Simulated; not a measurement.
Polymorphs of B, each relaxed with r²SCAN (plane waves, PAW):

A: fcc (Cu type) (Fm-3m), a = 2.855 Å, b = 2.855 Å, c = 2.855 Å, α = 90.00°, β = 90.00°, γ = 90.00°

B: α-B12 (R-3m), a = b = 4.8983 Å, c = 12.5129 Å, α = β = 90.00°, γ = 120.00°

C: P4_2/nnm, a = b = 8.831 Å, c = 4.936 Å, α = β = γ = 90.00°

D: simple cubic (Pm-3m), a = b = c = 1.886 Å, α = β = γ = 90.00°

### Question
Rank these by energy per atom at 0 K (lowest first), as r²SCAN gives it.

### Answer
B (+0 meV/atom), C (+97 meV/atom), D (+1210 meV/atom), A (+1462 meV/atom)

### Question
Give each one's gap.

### Answer
A no gap; B 1.60 eV; C no gap; D no gap.

Constructed cells (a structure type filled with these elements, in neither database checked): A; D. Not the usual ambient phase: A; B; C; D (the common form, β-rhombohedral boron, is not among these). Unstable at this level: A; C. All cells were relaxed under the symmetry of their starts (and spin orders); stability against distortions was not tested throughout.

Energies hold the estimated change up to a 700 eV cutoff; steps of a few meV lie near the error of the meshes.

Potentials: the earlier of the program's two PAW sets. The files were generated under PBE; for other functionals the program regenerates the frozen cores, and for LDA and PBEsol the local potential too.
